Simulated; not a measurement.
NiO (nearly rock salt), relaxed with PBE (plane waves, PAW): a = b = 2.9709 Å, c = 7.2293 Å, α = β = 90.00°, γ = 120.00°.

gap (eV): 0.94
ΔH_f (eV/atom): -0.61
B₀ by P(V) fit (GPa): 193
electron conductivity mass (mₑ): 0.95
spin order and moments (μB): antiferromagnetic; net 0.00 per atom; largest site about 1.3

Q: The same phase is relaxed and computed with r²SCAN in the same code. What are the cell and these values now?

A: a = 2.9477 Å, b = 2.9477 Å, c = 7.1896 Å, α = 90.00°, β = 90.00°, γ = 120.00°.

* **gap (eV)**: 2.37
* **ΔH_f (eV/atom)**: -1.15
* **B₀ by P(V) fit (GPa)**: 217
* **electron conductivity mass (mₑ)**: 1.1
* **spin order and moments (μB)**: antiferromagnetic; net 0.00 per atom; largest site about 1.5

Spin orders computed, not proven ground states: NiO, nearly rock salt with PBE antiferromagnetic; NiO, nearly rock salt with r²SCAN antiferromagnetic. All cells were relaxed under the symmetry of their starts (and spin orders); stability against distortions was not tested throughout. No Hubbard U is applied. The cells given are the chemical ones: the moments alternate between successive Ni layers along c, so the magnetic cell is twice as long along c.

Potentials: the later of the program's two PAW sets.

The program is a plane-wave DFT code.

Formation energies count from the lowest solids of the elements computed at the same level, not from gases.
